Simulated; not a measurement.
Al$_{3}$V:
```cif
data_Al6V2
_chemical_formula_sum 'Al6 V2'
_space_group_name_H-M_alt 'I4/mmm'
_space_group_IT_number 139
_space_group_name_Hall '-I 4 2'
_cell_length_a 3.73833
_cell_length_b 3.73833
_cell_length_c 8.24619
_cell_angle_alpha 90.000
_cell_angle_beta 90.000
_cell_angle_gamma 90.000
loop_
_atom_site_label
_atom_site_type_symbol
_atom_site_symmetry_multiplicity
_atom_site_Wyckoff_symbol
_atom_site_fract_x
_atom_site_fract_y
_atom_site_fract_z
_atom_site_occupancy
Al1 Al 2 b 0.00000 0.00000 0.50000 1
Al2 Al 4 d 0.00000 0.50000 0.25000 1
V1 V 2 a 0.00000 0.00000 0.00000 1
```
(The calculation used a cell of 4 atoms; values per cell refer to that cell.)

Relaxed with PBEsol.

Task: Decompose the optical modes at the zone centre into irreducible representations, and say which are infrared and Raman allowed.

Result: Point group 4/mmm: Γ_opt = 2A2u + B1g + Eg + 2Eu. Infrared: A2u, Eu. Raman: B1g, Eg.

Task: Assign frequencies (DFPT, the unnamed program at the PBEsol level (PAW)).

Result: A2u 221, Eu 245, B1g 277, Eu 334, A2u 344, Eg 391 cm⁻¹.

Subscripts of B labels follow the axes of the standard setting.

The workflow started from a Materials Project entry (that database holds measured and hypothetical structures alike); the Crystallography Open Database copy checked does not list it. Its standing as an ambient phase is unchecked. Symmetry was held in the PBEsol relaxation; whether a distortion lowers the energy is not shown. No spin polarisation was allowed. As this level gives no gap, phonon frequencies hold no LO–TO term and depend on the k-mesh and smearing (Fermi–Dirac, 0.1 eV here).

Potentials: the later of the program's two PAW sets.
